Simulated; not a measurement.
ThTe, relaxed from a PbO-type start to space group Pm-3m (read at 0.02 Å)

Computed with an electronic-structure code (plane waves, PAW, 420 eV cutoff): PBEsol, scalar-relativistic, no spin polarisation, Γ-centred 6×6×8 mesh, 0.05 eV Gaussian smearing. The datasets are the program's generated set soft_2.

```cif
data_structure
_symmetry_space_group_name_H-M 'P 1'
_symmetry_Int_Tables_number 1
_cell_length_a 6.0289
_cell_length_b 6.0289
_cell_length_c 4.2701
_cell_angle_alpha 90.000
_cell_angle_beta 90.000
_cell_angle_gamma 90.000
_cell_volume 155.21
loop_
_atom_site_label
_atom_site_type_symbol
_atom_site_fract_x
_atom_site_fract_y
_atom_site_fract_z
_atom_site_occupancy
Th1 Th 0.50000 0.00000 0.50006 1
Th2 Th 0.00000 0.50000 0.49994 1
Te1 Te 0.00000 0.00000 0.00000 1
Te2 Te 0.50000 0.50000 0.00000 1
```

The Crystallography Open Database holds a cell of this formula and space group, from which this one stands far in volume, proportions or bonds. The database's entry of this formula in the relaxed cell's space group, Pm-3m, has axes of 3.824 × 3.824 × 3.824 Å and 27.96 Å³/atom (1976), the relaxed one 4.265 × 4.265 × 4.265 Å and 38.80.

At this volume the pressure is -14.9 GPa, so the search was stopped short, and this level's equilibrium lies at a smaller volume.

```yaml
Space_group: Pm-3m (No. 221) at a tolerance of 0.01 Å
Volume: 38.80 Å³/atom
Band_gap: zero (metallic)
```

(1) Estimate the density of states at the Fermi level at this level of theory (PBEsol).

(2) What does PBEsol give for the f electrons (orthogonalised atomic orbitals)?

Answers:

(1) 0.75 states/(eV·atom).

(2) Th 0.41.

A formal count (Th⁴⁺, Te²⁻) leaves 2 electrons a formula unit beyond the anions' closed shells. They go into the bands above the anion p states, which fits the metal found.

These numbers lack spin–orbit coupling.

The PBEsol single point behind this (4 atoms in its input) took 21 s of wall time on 4 threads (processor not recorded). The program was a development build.
